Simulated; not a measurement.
Input:

Interlayer sliding in a free bilayer taken from bulk As (A7 type, space group R-3m): the upper half of the atoms below is shifted in the plane.

```
As
1.0
    3.78346     0.00000     0.00000
    1.89173     3.27657     0.00000
    0.00000     0.00000    19.65592
As
4
Cartesian
  3.78346   2.18438   7.45539
  0.00000   0.00000   8.76175
  1.89173   1.09219  10.89417
 -1.89173  -1.09219  12.20053
```

In-plane vectors a = (3.783, 0.000) Å, b = (1.892, 3.277) Å, area 12.40 Å². The shift is s times the vector a (length 3.783 Å), so s = 1 restores the start. Atoms relax along the normal only. γ = [E(shift) − E(0)] / area.

Calculation: PBE-D3(BJ) (plane waves to 420 eV, PAW, scalar-relativistic). k mesh 10×10×1 (Γ-centred), Fermi-Dirac smearing 0.05 eV. E is the zero-smearing estimate. As was relaxed with its symmetry unable to fall. The zero of γ is zero shift.

The scan covers s from 0.000 to 0.917 in 12 points.

### Question
Does γ have a local minimum between the ends of the line, and at which s?

### Answer
No computed point is one.

### Question
At which s is γ highest?

### Answer
s = 0.500.

### Question
What is the highest γ among twelve even steps of s?

### Answer
370 mJ/m².

### Question
Which atoms are eclipsed at s = 0.500?

### Answer
No atom directly above another.

(The slope of γ gives the shear force per area between the displaced halves; near zero shift its curvature is an elastic stiffness.)
